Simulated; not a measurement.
An unnamed-code run. Input:

Unnamed-code input:
```yaml
crystal:
  lattice:
    - [1.71244, -5.20702, 0.0]
    - [1.71244, 5.20702, 0.0]
    - [0.0, 0.0, 4.29788]
  atoms:
    - { symbol: Zr, position: [0.639, 0.361, 0.25] }
    - { symbol: Ag, position: [0.918, 0.082, 0.25] }
    - { symbol: Zr, position: [0.361, 0.639, 0.75] }
    - { symbol: Ag, position: [0.082, 0.918, 0.75] }
kpoints:
  mp_grid: { grid: [10, 10, 8] }
basis: { xc_grid: 2 }
hamiltonian:
  xc: pbesol
  pseudopotentials: { paw: { folder: ./paw }, kind: paw }
scf:
  occupations: { method: gaussian, width: 0.1 }
relax:
  f_tol: 0.02
  max_steps: 150
  cell: {}
output: { eigenvalues: true }
```

Output (shortened):

```
Relaxation: its limit of steps is 150 (relax.max_steps)
Pseudopotentials: kind: paw
Pseudopotential: Zr, paw, valence charge 12
Pseudopotential: Ag, paw, valence charge 19
Functional definition: PBEsol
Crystal: 4 atoms, lattice volume = 76.646 Å³
Basis set: ecut = 420 eV, 1491 PW (Γ), exchange–correlation on 80×80×60 points (8 copies of the dense FFT grid, shifted against one another)
Bands: 38, of which v1, the nominal top of the filled ones, is band 31 counted from 1 (30 counted from 0)
Symmetry: 8 space group operations
Space group: Cmcm (ITA 63), of the structure as read, at distance tolerance 4.2e-5 Å
k-points: 155 of 800
PAW frozen core: Zr, regenerated for the run's functional, and the local potential with it
PAW frozen core: Ag, regenerated for the run's functional, and the local potential with it
Initial density: superposition of atomic densities (chi_scale 0.1, normalization cell, long waves kept (reshape's long-wave potential 0.00 eV rms))
Initial wavefunctions: pseudopotential atomic-orbital guess
Eigensolver: davidson
Functional: x = pbesol(κ = 0.804, μ = 0.12345679012345678), c = pbesol(β = 0.046)
all-band conjugate gradients solve this SCF's bands
SCF 1 converged in 9 iterations: F = -23301.576737 eV  dr2 = 8.33e-9
relax step   1: F+E_penalty+E_count = -23301.57673719 eV  Δ(F+E_penalty+E_count) = +0.000e0 eV  max|allowed force component| = 1.221e0 eV/Å  Δτ_max = 0.0000 Å  P = +6.916 GPa  Ω = 76.646 Å³  (9 SCF iters, dr2 threshold 1.00e-7 eV, accepted)
density extrapolation: transplant  |δρ|_rms = 5.069e-2 e/Å³  SAD shift = 2.599e-1 e/Å³
Crystal: 4 atoms, lattice volume = 81.621 Å³
Basis set: ecut = 420 eV, 1603 PW (Γ), exchange–correlation on 80×80×60 points (8 copies of the dense FFT grid, shifted against one another)
Initial density: handed on by an earlier stage of this run
Initial wavefunctions: those handed on with the density
SCF 2 converged in 7 iterations: F = -23301.837301 eV  dr2 = 1.37e-7
relax step   2: F+E_penalty+E_count = -23301.83730058 eV  Δ(F+E_penalty+E_count) = -2.606e-1 eV  max|allowed force component| = 3.822e-1 eV/Å  Δτ_max = 0.1949 Å  P = -2.916 GPa  Ω = 81.621 Å³  energy of the carried Pulay correction = -1.372e-3 eV  (7 SCF …
density extrapolation: transplant  |δρ|_rms = 4.614e-2 e/Å³  SAD shift = 2.093e-1 e/Å³
Crystal: 4 atoms, lattice volume = 78.206 Å³
Basis set: ecut = 420 eV, 1525 PW (Γ), exchange–correlation on 80×80×60 points (8 copies of the dense FFT grid, shifted against one another)
SCF 3 converged in 6 iterations: F = -23301.957901 eV  dr2 = 3.92e-7
relax step   3: F+E_penalty+E_count = -23301.95790139 eV  Δ(F+E_penalty+E_count) = -1.206e-1 eV  max|allowed force component| = 2.410e-1 eV/Å  Δτ_max = 0.0496 Å  P = +1.005 GPa  Ω = 78.206 Å³  energy of the carried Pulay correction = -4.395e-4 eV  (6 SCF …
density extrapolation: transplant  |δρ|_rms = 4.721e-2 e/Å³  SAD shift = 1.586e-1 e/Å³
Crystal: 4 atoms, lattice volume = 77.052 Å³
Basis set: ecut = 420 eV, 1505 PW (Γ), exchange–correlation on 80×80×60 points (8 copies of the dense FFT grid, shifted against one another)
SCF 4 converged in 6 iterations: F = -23302.022025 eV  dr2 = 1.56e-7
relax step   4: F+E_penalty+E_count = -23302.02202455 eV  Δ(F+E_penalty+E_count) = -6.412e-2 eV  max|allowed force component| = 4.762e-2 eV/Å  Δτ_max = 0.0359 Å  P = +1.648 GPa  Ω = 77.052 Å³  energy of the carried Pulay correction = -1.152e-4 eV  (6 SCF …
density extrapolation: transplant  |δρ|_rms = 4.716e-2 e/Å³  SAD shift = 6.540e-2 e/Å³
Crystal: 4 atoms, lattice volume = 77.262 Å³
Basis set: ecut = 420 eV, 1517 PW (Γ), exchange–correlation on 80×80×60 points (8 copies of the dense FFT grid, shifted against one another)
SCF 5 converged in 6 iterations: F = -23302.056276 eV  dr2 = 3.79e-8
relax step   5: F+E_penalty+E_count = -23302.05627631 eV  Δ(F+E_penalty+E_count) = -3.425e-2 eV  max|allowed force component| = 4.799e-2 eV/Å  Δτ_max = 0.0100 Å  P = +0.536 GPa  Ω = 77.262 Å³  energy of the carried Pulay correction = -1.747e-4 eV  (6 SCF …
density extrapolation: transplant  |δρ|_rms = 4.651e-2 e/Å³  SAD shift = 1.056e-1 e/Å³
Crystal: 4 atoms, lattice volume = 76.689 Å³
Basis set: ecut = 420 eV, 1481 PW (Γ), exchange–correlation on 80×80×60 points (8 copies of the dense FFT grid, shifted against one another)
SCF 6 converged in 7 iterations: F = -23302.085497 eV  dr2 = 1.74e-8
relax step   6: F+E_penalty+E_count = -23302.08549703 eV  Δ(F+E_penalty+E_count) = -2.922e-2 eV  max|allowed force component| = 6.814e-2 eV/Å  Δτ_max = 0.0114 Å  P = +0.633 GPa  Ω = 76.689 Å³  energy of the carried Pulay correction = -1.227e-5 eV  (7 SCF …
density extrapolation: transplant  |δρ|_rms = 4.674e-2 e/Å³  SAD shift = 8.883e-2 e/Å³
Crystal: 4 atoms, lattice volume = 77.448 Å³
SCF 7 converged in 7 iterations: F = -23302.100301 eV  dr2 = 1.60e-8
relax step   7: F+E_penalty+E_count = -23302.10030124 eV  Δ(F+E_penalty+E_count) = -1.480e-2 eV  max|allowed force component| = 1.683e-1 eV/Å  Δτ_max = 0.0430 Å  P = -0.380 GPa  Ω = 77.448 Å³  energy of the carried Pulay correction = -2.271e-4 eV  (7 SCF …
density extrapolation: transplant  |δρ|_rms = 4.682e-2 e/Å³  SAD shift = 6.128e-2 e/Å³
Crystal: 4 atoms, lattice volume = 77.152 Å³
Basis set: ecut = 420 eV, 1513 PW (Γ), exchange–correlation on 80×80×60 points (8 copies of the dense FFT grid, shifted against one another)
SCF 8 converged in 6 iterations: F = -23302.105658 eV  dr2 = 2.54e-7
relax step   8: F+E_penalty+E_count = -23302.10565792 eV  Δ(F+E_penalty+E_count) = -5.357e-3 eV  max|allowed force component| = 1.065e-1 eV/Å  Δτ_max = 0.0340 Å  P = -0.286 GPa  Ω = 77.152 Å³  energy of the carried Pulay correction = -1.436e-4 eV  (6 SCF …
density extrapolation: transplant  |δρ|_rms = 4.657e-2 e/Å³  SAD shift = 3.838e-2 e/Å³
Crystal: 4 atoms, lattice volume = 76.943 Å³
SCF 9 converged in 6 iterations: F = -23302.108873 eV  dr2 = 8.06e-8
relax step   9: F+E_penalty+E_count = -23302.10887253 eV  Δ(F+E_penalty+E_count) = -3.215e-3 eV  max|allowed force component| = 3.354e-3 eV/Å  Δτ_max = 0.0145 Å  P = +0.112 GPa  Ω = 76.943 Å³  energy of the carried Pulay correction = -8.453e-5 eV  (6 SCF …
density extrapolation: transplant  |δρ|_rms = 4.689e-2 e/Å³  SAD shift = 4.567e-3 e/Å³
Crystal: 4 atoms, lattice volume = 77.066 Å³
SCF 10 converged in 6 iterations: F = -23302.108890 eV  dr2 = 1.34e-9
relax step  10: F+E_penalty+E_count = -23302.10888999 eV  Δ(F+E_penalty+E_count) = -1.747e-5 eV  max|allowed force component| = 2.925e-3 eV/Å  Δτ_max = 0.0009 Å  P = -0.084 GPa  Ω = 77.066 Å³  energy of the carried Pulay correction = -1.193e-4 eV  (6 SCF …
density extrapolation: transplant  |δρ|_rms = 4.682e-2 e/Å³  SAD shift = 1.651e-3 e/Å³
Crystal: 4 atoms, lattice volume = 77.010 Å³
SCF 11 converged in 6 iterations: F = -23302.108923 eV  dr2 = 1.28e-10
relax step  11: F+E_penalty+E_count = -23302.10892293 eV  Δ(F+E_penalty+E_count) = -3.294e-5 eV  max|allowed force component| = 1.050e-4 eV/Å  Δτ_max = 0.0003 Å  P = -0.001 GPa  Ω = 77.010 Å³  energy of the carried Pulay correction = -1.034e-4 eV  (6 SCF …
Crystal: 4 atoms, lattice volume = 77.010 Å³
Basis set: ecut = 420 eV, 1513 PW (Γ), exchange–correlation on 80×80×64 points (8 copies of the dense FFT grid, shifted against one another)
Initial wavefunctions: pseudopotential atomic-orbital guess (no wavefunctions were taken with the density)
SCF 12 converged in 6 iterations: F = -23302.111607 eV  dr2 = 6.78e-12
relax step  12: F+E_penalty+E_count = -23302.11160706 eV  Δ(F+E_penalty+E_count) = -2.684e-3 eV  max|allowed force component| = 7.445e-4 eV/Å  Δτ_max = 0.0000 Å  P = +0.044 GPa  Ω = 77.010 Å³  stress off target by 7.86e-2 GPa  SCF on the basis re-selected at …
density extrapolation: transplant  |δρ|_rms = 4.687e-2 e/Å³  SAD shift = 1.643e-3 e/Å³
Crystal: 4 atoms, lattice volume = 77.033 Å³
SCF 13 converged in 6 iterations: F = -23302.111625 eV  dr2 = 2.54e-11
relax step  13: F+E_penalty+E_count = -23302.11162509 eV  Δ(F+E_penalty+E_count) = -1.803e-5 eV  max|allowed force component| = 1.312e-4 eV/Å  Δτ_max = 0.0001 Å  P =  0.000 GPa  Ω = 77.033 Å³  energy of the carried Pulay correction = -7.195e-6 eV  (6 SCF …
Crystal: 4 atoms, lattice volume = 77.033 Å³
SCF 14 converged in 8 iterations: F = -23302.111630 eV  dr2 = 1.09e-15
relax step  14: F+E_penalty+E_count = -23302.11163016 eV  Δ(F+E_penalty+E_count) = -5.070e-6 eV  max|allowed force component| = 1.334e-4 eV/Å  Δτ_max = 0.0000 Å  P =  0.000 GPa  Ω = 77.033 Å³  stress off target by 6.49e-3 GPa  SCF on the basis re-selected at …
SCF converged after 8 iterations
Stability not checked: this state was not tested for a lower state beside it, because too few of the mixer's solves of this state at the end of the SCF gave a …
Free energy (F): -23302.111630 eV
Harris-Foulkes:  -23302.111630 eV  (|F-HF|=0.00e0)
Internal energy: -23302.091239 eV  (E = F + TS)
E sigma→0 (E₀):  -23302.101435 eV
Entropy (-TS):   -0.020391 eV (-5.098 meV/atom)
Fermi energy:    16.159690 eV
--- Per-component energies (eV) ---
  E_band       = -675.853061
  E_kinetic    = 1567.609569
  E_local      = -6231.144503  (includes V_loc(G=0)·N_el)
  E_nonlocal   = 220.170075
  E_hartree    = 2861.116137
  E_xc         = -625.343066
  E_vxc        = -769.157186  (∫ρ·V_xc dr)
  E_paw        = -13592.101021  (= ΣΔE_a)
  E_vpaw       = -1185.563956  (= ΣTr[D̂ρ^β])
  E_aug_tail   = 0.000665  (compensation charges beyond the density's cutoff)
  E_ewald      = -7503.376017
  E_core_change = 0.976922  (= ΣΔE_core)
  E_smearing   = -0.020391  (= −TS)
  E_closure    =  0.000000  (closes the sum)
  Σ components = -23302.111630   (vs F -23302.111630, Δ=0.00e0)
--- Forces (eV/Å), atoms counted from 1 ---
  atom   1  Zr     0.00000000    -0.00013336     0.00000000
  atom   2  Ag     0.00000000    -0.00012421     0.00000000
  atom   3  Zr     0.00000000     0.00013336     0.00000000
  atom   4  Ag     0.00000000     0.00012421     0.00000000
  max |Σ_I F_I| component: 2.78e-17 eV/Å
--- Stress (GPa, compression-positive) ---
       -0.006485       0.000000       0.000000
        0.000000       0.000399       0.000000
        0.000000       0.000000       0.005275
  P = ⅓ Tr σ = -0.0003 GPa (-0.003 kbar)
  The stress holds the Pulay correction. Without it, at fixed plane waves, as pw.x and ABINIT print it: P = -0.0373 GPa
  The stress includes an estimate of the error left by incomplete SCF convergence (largest component 0.0000 GPa).
--- Band table (eV; the first three rows and the last of 155) ---
  k-point 0: bands = ["-76.3392", "-76.3322", "-39.8595", "-39.8143", "-39.7939", "-39.7892", "-39.7363", "-39.7284", "-32.5407", "-32.4947", "-10.7645", "-10.7291", "-10.5532", "-10.5126", "-9.8668", "-9.8091", "9.0681", "10.0257", "10.1526", "10.3383", …
  k-point 1: bands = ["-76.3389", "-76.3325", "-39.8584", "-39.8178", "-39.7920", "-39.7887", "-39.7360", "-39.7287", "-32.5388", "-32.4963", "-10.7684", "-10.7322", "-10.5479", "-10.5140", "-9.8647", "-9.8114", "9.2021", "10.0556", "10.1488", "10.2335", …
  k-point 2: bands = ["-76.3382", "-76.3333", "-39.8553", "-39.8255", "-39.7888", "-39.7876", "-39.7352", "-39.7295", "-32.5335", "-32.5009", "-10.7754", "-10.7418", "-10.5362", "-10.5166", "-9.8587", "-9.8179", "9.5603", "10.0684", "10.1586", "10.2107", …
  k-point 154: bands = ["-76.3357", "-76.3357", "-39.8431", "-39.8431", "-39.7858", "-39.7858", "-39.7323", "-39.7323", "-32.5163", "-32.5163", "-10.7879", "-10.7879", "-10.5082", "-10.5082", "-9.8384", "-9.8384", "10.0956", "10.0956", "10.3366", "10.3366", …
  band table: 38 of 38 bands, residual norms ≤ 1.0e-3 eV
--- Relaxed structure (12 steps of the walk, 12 accepted, 2 SCFs on fresh bases) ---
  F+E_penalty+E_count = -23302.11163016 eV   max|allowed force component| = 1.334e-4 eV/Å   (the final SCF, on the basis selected at the relaxed cell)
to start a new deck from the relaxed geometry:
  cell:  # Å, volume = 77.0332 Å³
    - [1.4322531098046214, -5.701391035983956, 0.0]
    - [1.4322531098046214, 5.701391035983956, 0.0]
    - [0.0, 0.0, 4.716796919062235]
  atoms:
    - { symbol: Zr, position: [0.6625056970006266, 0.33749430299937344, 0.25000000000000006] }
    - { symbol: Ag, position: [0.9297229604829158, 0.07027703951708425, 0.25000000000000006] }
    - { symbol: Zr, position: [0.33749430299937344, 0.6625056970006266, 0.7500000000000002] }
    - { symbol: Ag, position: [0.07027703951708425, 0.9297229604829158, 0.7500000000000002] }
```

Cost: about 4 core-minutes (a rough figure) on shared cores.

The start of the workflow was typed in or built on a structure type; neither database checked (COD, Materials Project) lists it. COD files the formula under space group No. 129. Its standing as an ambient phase is unchecked. Symmetry was held in the PBEsol relaxation; whether a distortion lowers the energy is not shown. No spin polarisation was allowed. Scalar-relativistic: spin–orbit coupling is off unless named, which matters more the heavier the elements.

Potentials: the earlier of the program's two PAW sets. The files were generated under PBE; for other functionals the program regenerates the frozen cores, and for LDA and PBEsol the local potential too.

The unnamed code is a plane-wave DFT program.
